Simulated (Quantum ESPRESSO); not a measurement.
```xyz
6
Lattice="3.6696 0.0000 0.0000 -1.8348 3.1780 0.0000 0.0000 0.0000 11.6441" Properties=species:S:1:pos:R:3 pbc="T T T"
S      1.8348     1.0593     8.7550
S      0.0000     2.1187     2.9329
S      0.0000     0.0000    11.6213
S      0.0000     0.0000     5.7992
Sn     0.0000     2.1187     7.2785
Sn     1.8348     1.0593     1.4564
```

Cell and atoms were relaxed with PBE+D3(BJ) from Materials Project entry mp-9984, within its symmetry.

Question: What does PBE (stringent potentials; Quantum ESPRESSO, PseudoDojo norm-conserving, 102 Ry, no spin-orbit coupling) give for the electronic structure near the Fermi level?

Answer: The PBE gap is indirect, 1.06 eV, from 83 % of the way from K to Γ to M; the smallest direct gap is 1.43 eV. Another valence extremum on the path lies within 0.02 eV, too close to call. Spin-orbit splittings are left out.

This is not the ordinary phase of the substance; no match was found in the copy of COD used, and its stability was not checked.
